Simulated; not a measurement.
Relaxed MgSe (rock salt):

```
CELL_PARAMETERS angstrom
      0.00000     2.75420     2.75420
      2.75420     0.00000     2.75420
      2.75420     2.75420     0.00000
ATOMIC_POSITIONS crystal
  Se 0.00000 0.00000 0.00000
  Mg 0.50000 0.50000 0.50000
```

Scan: atom 1 (Se, nearest neighbour Mg at 2.754 Å; its periodic images, 3.9 Å or more away, move with it) is displaced along Cartesian x, direction (1.000, 0.000, 0.000) in Cartesian axes, by s. The other atoms stay.

Computed with PBE (plane waves to 420 eV, PAW, scalar-relativistic). k mesh 8×8×8 (Γ-centred), Fermi-Dirac smearing 0.05 eV. E stands for the smeared free energy. Stress and pressure are positive under compression. F∥ is the force on the atom along that direction. MgSe was relaxed with its symmetry unable to fall. ΔE is measured from the undisplaced structure.

| s (Å) | P (GPa) | F∥ (eV/Å) | ΔE (eV/cell) |
|---|---|---|---|
| -0.280 | 1.96 | [?] | [?] |
| -0.224 | 1.23 | 0.605 | 0.0593 |
| -0.168 | 0.68 | 0.404 | 0.0313 |
| -0.112 | 0.30 | 0.246 | 0.0132 |
| -0.056 | 0.07 | 0.116 | 0.0032 |
| 0.000 | 0.00 | 0.000 | 0.0000 |
| 0.056 | 0.07 | -0.116 | 0.0032 |
| 0.112 | 0.30 | -0.246 | 0.0132 |
| 0.168 | 0.68 | -0.404 | 0.0313 |
| 0.224 | 1.23 | -0.605 | 0.0593 |
| 0.280 | 1.96 | [?] | [?] |

Question: Fill in the missing entries.

Answer: 
- -0.280, F∥ (eV/Å): 0.864
- -0.280, ΔE (eV/cell): 0.1001
- 0.280, F∥ (eV/Å): -0.864
- 0.280, ΔE (eV/cell): 0.1001

(For displaced atoms, the force is minus the slope of the energy, and its curvature is a force constant, which sets phonon frequencies.)
